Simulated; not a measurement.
## Sb3Se and its competing phases

Method: DFT PBE, scalar-relativistic, plane waves, PAW. Settings: cutoff 420 eV, Γ-centred meshes spaced at most about 0.3 Å⁻¹, and about 0.25 Å⁻¹ or finer for metals (2π included), Gaussian smearing. No spin polarisation.

Formation energies are uncorrected and refer to the elements' standard structures at the same level.

All energies are static (0 K, no zero-point motion). No dispersion correction is applied, so the spacing and binding between layers, chains or molecules are poorly described (Sb2Se3 Pnma). Spin–orbit coupling, which can matter for Sb, is left out. In Sb3Se Fm-3m an odd number of electrons in the primitive cell allows no gap without spin; a larger cell or a magnetic state could open one. The reference form of Se is held partly by dispersion forces, which this level lacks.

The competitors are the elements and 2 reference phases of this chemical system (from databases or known types: Sb2Se3, SbSe), relaxed at the same level; other known phases may be missing.

The candidate was reached from: SmMg3 type (Fm-3m).

```yaml
crystal:
  lattice:
    - [0.00000, 3.70992, 3.70992]
    - [3.70992, 0.00000, 3.70992]
    - [3.70992, 3.70992, 0.00000]
  atoms:
    - { symbol: Sb, position: [0.75000, 0.75000, 0.75000] }
    - { symbol: Sb, position: [0.25000, 0.25000, 0.25000] }
    - { symbol: Sb, position: [0.50000, 0.50000, 0.50000] }
    - { symbol: Se, position: [0.00000, 0.00000, 0.00000] }
```

The lowest competing mixture at this composition:

| phase | space group | source | share of atoms | ΔE_f (eV/atom) |
| --- | --- | --- | --- | --- |
| Sb | - | element | 0.5833 | -0.0015 |
| Sb2Se3 | Pnma (No. 62) | Materials Project | 0.4167 | -0.263 |

The lowest database cell of Sb (-0.0015) lies slightly below the reference, hence the non-zero entry.

Question: What are the hull's energy here, the candidate's formation energy and its margin?

Answer: The hull lies at -0.110 eV/atom, the weighted sum of the last column. The candidate has 0.189 eV/atom, which is 0.30 eV/atom above it. The candidate matches no cell in the subsets of the Crystallography Open Database and the Materials Project at hand. A phase this far over the hull is unlikely to be made. It has the BiF3 (D0_3) type.
